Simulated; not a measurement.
## A failed SCF run of VN2

We look at VN2: a measured crystal structure (space group I4/mcm), with 6 atoms per cell. Source: COD entry 7709408, which need not be the ambient phase.

The calculation used DFT, PBE, PAW, plane waves, scalar-relativistic.

```yaml
crystal:
  lattice:
    - [-2.15075, 2.15075, 2.49135]
    - [2.15075, -2.15075, 2.49135]
    - [2.15075, 2.15075, -2.49135]
  atoms:
    - { symbol: V, position: [0.25, 0.25, 0.0], spin: 2.0 }
    - { symbol: V, position: [0.75, 0.75, 0.0], spin: 2.0 }
    - { symbol: "N", position: [0.1151, 0.6151, 0.7302] }
    - { symbol: "N", position: [0.6151, 0.8849, 0.5] }
    - { symbol: "N", position: [0.8849, 0.3849, 0.2698] }
    - { symbol: "N", position: [0.3849, 0.1151, 0.5] }
magnetization:
  spin_polarized: true
hamiltonian:
  xc: pbe
  pseudopotentials: { kind: paw }
basis:
  ecutwfc: 420
kpoints:
  mp_grid: { grid: [6, 6, 7] }
scf:
  occupations: { method: fermi_dirac, width: 0.03 }
  lower_state_search: "off"
  algorithm: density_mixing
  max_iter: 60
  mixing: { algorithm: anderson, ndim: 1, beta: 0.7, preconditioner: kerker }
output:
  forces: true
  stress: true
```

The starting density is a sum of atomic densities.

Only one magnetic start was run, with no search, so the state need not be the lowest.

The run was started with:
```sh
dft run input.yaml --threads 2 --pin off --max-ram 5120MiB --backend cpu --events-out ev --progress --plain --runs-dir out
```

Time: 71 s on 2 threads of Arm Neoverse V1, with other jobs on the host, peak memory 0.39 GiB.

```
SCF iter   1: F=—  HF=-7363.031223 eV  |F-HF|=—  |Δ(HF+E_count)|=         —  Δρ=1.16e-1 (↑6.29e-2 ↓1.16e-1)  dr2=7.00e0  dr2_m=2.36e0  M=1.225 μB ∫|m|=2.170 μB  β_m=0.70  ethr=3.10e-3  ⟨swp⟩=6.1  Hψ=17227  notcnv=0
SCF iter   2: F=—  HF=-7363.310906 eV  |F-HF|=—  |Δ(HF+E_count)|=   2.80e-1  Δρ=9.96e-2 (↑9.96e-2 ↓4.18e-2)  dr2=5.18e0  dr2_m=1.06e0  M=0.646 μB ∫|m|=1.218 μB  β_m=0.70  ethr=3.10e-3  ⟨swp⟩=2.9  Hψ=10507  notcnv=0  defer=294
SCF iter   3: F=—  HF=-7363.708929 eV  |F-HF|=—  |Δ(HF+E_count)|=   3.98e-1  Δρ=7.49e-2 (↑5.37e-2 ↓7.49e-2)  dr2=8.81e0  dr2_m=6.96e-2  M=0.690 μB ∫|m|=1.211 μB  β_m=0.70  ethr=3.10e-3  ⟨swp⟩=3.4  Hψ=10843  notcnv=0  defer=271
SCF iter   4: F=—  HF=-7364.629888 eV  |F-HF|=—  |Δ(HF+E_count)|=   9.21e-1  Δρ=9.92e-2 (↑9.92e-2 ↓6.15e-2)  dr2=1.18e1  dr2_m=2.00e-1  M=0.333 μB ∫|m|=0.593 μB  β_m=0.70  ethr=3.10e-3  ⟨swp⟩=3.0  Hψ=11460  notcnv=0  defer=261
SCF iter   5: F=—  HF=-7364.979086 eV  |F-HF|=—  |Δ(HF+E_count)|=   3.49e-1  Δρ=1.02e-1 (↑9.72e-2 ↓1.02e-1)  dr2=1.99e1  dr2_m=4.94e-3  M=0.385 μB ∫|m|=0.668 μB  β_m=0.70  ethr=3.10e-3  ⟨swp⟩=3.7  Hψ=11738  notcnv=0  defer=264
SCF iter   6: F=—  HF=-7367.366581 eV  |F-HF|=—  |Δ(HF+E_count)|=    2.39e0  Δρ=1.26e-1 (↑1.26e-1 ↓1.04e-1)  dr2=2.50e1  dr2_m=6.39e-2  M=0.166 μB ∫|m|=0.274 μB  β_m=0.70  ethr=3.10e-3  ⟨swp⟩=4.0  Hψ=12143  notcnv=0  defer=250
SCF iter   7: F=—  HF=-7366.891035 eV  |F-HF|=—  |Δ(HF+E_count)|=   4.76e-1  Δρ=1.39e-1 (↑1.39e-1 ↓1.39e-1)  dr2=3.81e1  dr2_m=1.03e-3  M=0.222 μB ∫|m|=0.364 μB  β_m=1.00  ethr=3.10e-3  ⟨swp⟩=4.0  Hψ=13006  notcnv=0  defer=262
SCF iter   8: F=—  HF=-7371.715104 eV  |F-HF|=—  |Δ(HF+E_count)|=    4.82e0  Δρ=1.56e-1 (↑1.56e-1 ↓1.44e-1)  dr2=4.30e1  dr2_m=1.78e-2  M=0.106 μB ∫|m|=0.136 μB  β_m=0.70  ethr=3.10e-3  ⟨swp⟩=4.1  Hψ=12779  notcnv=0  defer=252
SCF iter   9: F=—  HF=-7368.625310 eV  |F-HF|=—  |Δ(HF+E_count)|=    3.09e0  Δρ=1.68e-1 (↑1.68e-1 ↓1.67e-1)  dr2=5.50e1  dr2_m=2.53e-4  M=0.114 μB ∫|m|=0.188 μB  β_m=1.00  ethr=3.10e-3  ⟨swp⟩=4.1  Hψ=13428  notcnv=0  defer=278
SCF iter  10: F=—  HF=-7375.634667 eV  |F-HF|=—  |Δ(HF+E_count)|=    7.01e0  Δρ=1.77e-1 (↑1.77e-1 ↓1.71e-1)  dr2=5.76e1  dr2_m=4.29e-3  M=0.077 μB ∫|m|=0.084 μB  β_m=0.70  ethr=3.10e-3  ⟨swp⟩=4.9  Hψ=15371  notcnv=0  defer=256
[... 40 iterations left out ...]
SCF iter  51: F=—  HF=-7370.009905 eV  |F-HF|=—  |Δ(HF+E_count)|=    8.81e0  Δρ=1.89e-1 (↑1.89e-1 ↓1.89e-1)  dr2=6.87e1  dr2_m=2.21e-7  M=-0.000 μB ∫|m|=0.001 μB  β_m=1.54  ethr=3.10e-3  ⟨swp⟩=5.4  Hψ=16635  notcnv=0  defer=269
SCF iter  52: F=—  HF=-7378.821131 eV  |F-HF|=—  |Δ(HF+E_count)|=    8.81e0  Δρ=1.89e-1 (↑1.89e-1 ↓1.89e-1)  dr2=6.87e1  dr2_m=3.00e-7  M=-0.000 μB ∫|m|=0.001 μB  β_m=0.70  ethr=3.10e-3  ⟨swp⟩=7.0  Hψ=17169  notcnv=0  defer=258
SCF iter  53: F=—  HF=-7370.009939 eV  |F-HF|=—  |Δ(HF+E_count)|=    8.81e0  Δρ=1.89e-1 (↑1.89e-1 ↓1.89e-1)  dr2=6.87e1  dr2_m=5.35e-8  M=-0.000 μB ∫|m|=0.001 μB  β_m=1.24  ethr=3.10e-3  ⟨swp⟩=5.3  Hψ=16571  notcnv=0  defer=269
SCF iter  54: F=—  HF=-7378.822988 eV  |F-HF|=—  |Δ(HF+E_count)|=    8.81e0  Δρ=1.89e-1 (↑1.89e-1 ↓1.89e-1)  dr2=6.87e1  dr2_m=1.82e-7  M=-0.000 μB ∫|m|=0.001 μB  β_m=0.70  ethr=3.10e-3  ⟨swp⟩=7.0  Hψ=17171  notcnv=0  defer=261
SCF iter  55: F=—  HF=-7370.010943 eV  |F-HF|=—  |Δ(HF+E_count)|=    8.81e0  Δρ=1.89e-1 (↑1.89e-1 ↓1.89e-1)  dr2=6.87e1  dr2_m=4.27e-8  M=-0.000 μB ∫|m|=0.001 μB  β_m=1.16  ethr=3.10e-3  ⟨swp⟩=5.3  Hψ=16545  notcnv=0  defer=269
SCF iter  56: F=—  HF=-7378.827520 eV  |F-HF|=—  |Δ(HF+E_count)|=    8.82e0  Δρ=1.89e-1 (↑1.89e-1 ↓1.89e-1)  dr2=6.87e1  dr2_m=1.50e-7  M=-0.000 μB ∫|m|=0.001 μB  β_m=0.78  ethr=3.10e-3  ⟨swp⟩=6.9  Hψ=17236  notcnv=0  defer=262
SCF iter  57: F=—  HF=-7370.012556 eV  |F-HF|=—  |Δ(HF+E_count)|=    8.81e0  Δρ=1.89e-1 (↑1.89e-1 ↓1.89e-1)  dr2=6.87e1  dr2_m=4.95e-8  M=-0.000 μB ∫|m|=0.001 μB  β_m=2.80  ethr=3.10e-3  ⟨swp⟩=5.2  Hψ=16499  notcnv=0  defer=269
SCF iter  58: F=—  HF=-7378.832531 eV  |F-HF|=—  |Δ(HF+E_count)|=    8.82e0  Δρ=1.89e-1 (↑1.89e-1 ↓1.89e-1)  dr2=6.87e1  dr2_m=2.61e-7  M=-0.000 μB ∫|m|=0.000 μB  β_m=0.70  ethr=3.10e-3  ⟨swp⟩=8.9  Hψ=48650  notcnv=0
SCF iter  59: F=—  HF=-7370.015727 eV  |F-HF|=—  |Δ(HF+E_count)|=    8.82e0  Δρ=1.89e-1 (↑1.89e-1 ↓1.89e-1)  dr2=6.89e1  dr2_m=3.21e-8  M=-0.000 μB ∫|m|=0.000 μB  β_m=1.21  ethr=3.10e-3  ⟨swp⟩=7.9  Hψ=41927  notcnv=0
SCF iter  60: F=—  HF=-7378.918691 eV  |F-HF|=—  |Δ(HF+E_count)|=    8.90e0  Δρ=1.90e-1 (↑1.90e-1 ↓1.90e-1)  dr2=6.90e1  dr2_m=2.68e-9  M=-0.000 μB ∫|m|=0.000 μB  β_m=2.80  ethr=3.10e-3  ⟨swp⟩=8.5  Hψ=44022  notcnv=0
did not converge after 60 iterations: dr2 = 6.90e1 (threshold 1.00e-7), under the density mixer `anderson` [...]
```

Question: What is going wrong, and which changes make it converge?

Answer: The run falls into a cycle of 2 steps and the residual stays around 7e+01 eV: the energy estimate swings by 8.9 eV, as each step overshoots and the next one undoes it. The setting at fault is “linear mixing, β 0.7, Kerker”: with the default settings (MSR1 mixing, preconditioner Kerker) the same cell converges in 21 iterations, non-magnetic, no gap on the k-mesh. Simple mixing is stable only while β stays under 2 divided by the largest eigenvalue of the (preconditioned) dielectric matrix; here it overshoots. Changes that cure it: a switch to direct minimisation allowed after 20 iterations, with a limit of 60 (57 iterations); mixing history raised to 8 (21 iterations). Makes the iteration stable but too slow for the limit: β lowered to 0.175 (not converged after 60 iterations). No help: preconditioner removed (cycles, last residual 5e+03 eV).
